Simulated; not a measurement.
MgO (CsCl type, Pm-3m) at seven volumes, PBEsol in a plane-wave PAW code, scaled uniformly. One row is withheld.

| V (Å³/atom) | P (GPa) | gap on the k-mesh (eV) |
|---|---|---|
| 8.310 | ? | ? |
| 8.584 | 10.38 | 3.06 |
| 8.858 | 4.80 | 2.75 |
| 9.132 | 0.02 | 2.47 |
| 9.406 | -4.09 | 2.21 |
| 9.680 | -7.61 | 1.97 |
| 9.954 | -10.65 | 1.75 |

Task: Fit the shown pressures and predict the withheld one.

Result: P = (3/2)B₀(x^(7/2) − x^(5/2))[1 + (3/4)(B′ − 4)(x − 1)] with x = (V₀/V)^(2/3). Least squares on the six rows gives V₀ = 9.133 Å³/atom, B₀ = 147 GPa, B′ = 4.08. At V = 8.310, x = 1.0650 and P = 16.84 GPa. The run itself gave 16.90 GPa.

Task: Do the same for the gap.

Result: A parabola in y = ln(V/V₀) gives E_g = 2.47 + (-9.0)y + (8)y² eV; at y = -0.0944 that is 3.39 eV. The run gave 3.38 eV.

This is a known high-pressure phase of the composition, relaxed here at zero pressure and then scaled, all without thermal motion and far below the pressures at which it is stable. The PBEsol relaxation kept the symmetry of its start. At this level the phase is dynamically unstable (imaginary phonons).

Potentials: the earlier of the program's two PAW sets. The files were generated under PBE; for other functionals the program regenerates the frozen cores, and for LDA and PBEsol the local potential too.
